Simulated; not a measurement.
# Y3Th

Computed with an electronic-structure code (plane waves, PAW, 420 eV cutoff): PBEsol, scalar-relativistic, no spin polarisation, Γ-centred 10×10×10 mesh, 0.05 eV Gaussian smearing; PAW files: the program's generated set soft_2.

```
Th Y
1.0
    -2.52326    2.52326    4.90021
     2.52326   -2.52326    4.90021
     2.52326    2.52326   -4.90021
Th Y
1 3
Direct
  0.00000 0.00000 0.00000
  0.75000 0.25000 0.50000
  0.25000 0.75000 0.50000
  0.50000 0.50000 0.00000
```

The chain of runs began from a structure of the Materials Project database, expanded in volume; all values here are this work's own. Such entries can be computed or ordered models and not known phases.

At this volume the pressure is -0.52 GPa; it isn't quite the equilibrium of this level of theory.

The cell has space group I4/mmm (read at 0.01 Å). In it the stress is -0.57, -0.57, -0.42, 0.00, 0.00, 0.00 GPa, so the shape isn't fully relaxed, and the largest force component 0.000 eV/Å. Each change below starts from this cell, without further relaxation. Stress is in GPa, positive in compression, in the order xx, yy, zz, yz, xz, xy; energies are counted from the cell above and are free energies with the smearing's entropy, which match forces and stress in a metal.

Q: One atom was moved along a Cartesian axis, and these forces appeared. Which atom, and about how far?
```
atom  Fx (eV/Å)     Fy      Fz
 Th1     -0.782  0.000   0.000
  Y2      0.303  0.000  -0.078
  Y3      0.303  0.000   0.078
  Y4      0.177  0.000   0.000
```

A: Atom 1 (Th) is moved by 0.20 Å along x; the energy changes by 79.9 meV per cell.

Q: What stress follows from an engineering strain of 2 % in yz, atoms carried along?

A: -0.57, -0.56, -0.39, -0.81, 0.00, 0.00 GPa; the energy changes by 6.3 meV per cell.
The change of the stress over the strain gives a clamped-atom stiffness of about 40 GPa for this component.
In a harmonic crystal the energy would rise by V(½Cε² − σ₀ε), with σ₀ the stress of the unstrained cell, = 6.3 meV, which matches.

Scalar-relativistic only: spin–orbit splittings of the heavy atoms' levels are missing.

Cost: 3 timed runs behind this (PBEsol single point; inputs of 4 atoms) needed 21 to 45 s of wall time each, on 4 threads (processor not recorded). Launch command: `dft run input.yaml --threads 4 --pin off --max-ram 4096MiB --backend cpu --events-out ev --progress --plain --runs-dir out`. The program was a development build.
